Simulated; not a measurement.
A starting guess for IrPtN$_{2}$:

```
CELL_PARAMETERS angstrom
      1.43128     0.82635     6.01930
     -1.43128     0.82635     6.01930
      0.00000    -1.65270     6.01930
ATOMIC_POSITIONS crystal
  Ir 0.50000 0.50000 0.50000
  Pt 0.00000 0.00000 0.00000
  N  0.88776 0.88776 0.88776
  N  0.11224 0.11224 0.11224
```

Spin-polarised; directions of the starting spins, atom by atom: ↑ 0 0 0.

Question: What pressure and largest force component does PBE in a plane-wave PAW code find here?

Answer: 50.3 GPa and 4.22 eV/Å.

Question: Cell and atoms are relaxed under the start's symmetry. What changes?

Answer: The volume grows by 12.5 % and the energy changes by -291 meV/atom; space group R-3m. Structure at the end of this first relaxation, on a coarse k-mesh:
```
CELL_PARAMETERS angstrom
      1.49501     0.86314     6.20898
     -1.49501     0.86314     6.20898
      0.00000    -1.72628     6.20898
ATOMIC_POSITIONS crystal
  Ir 0.50000 0.50000 0.50000
  Pt 0.00000 0.00000 0.00000
  N  0.89381 0.89381 0.89381
  N  0.10619 0.10619 0.10619
```

The start of the workflow was typed in or built on a structure type; neither database checked (COD, Materials Project) lists it. Whether it is the stable phase at ambient conditions was not checked. The PBE relaxation kept the symmetry of its start; whether a distortion lowers the energy is not shown. The workflow began spin-polarised and lost its moments. Its formation energy is positive at this level, so the cell may be metastable or incomplete. Scalar-relativistic: spin–orbit coupling is off unless named, which matters more the heavier the elements.

Potentials: the earlier of the program's two PAW sets.
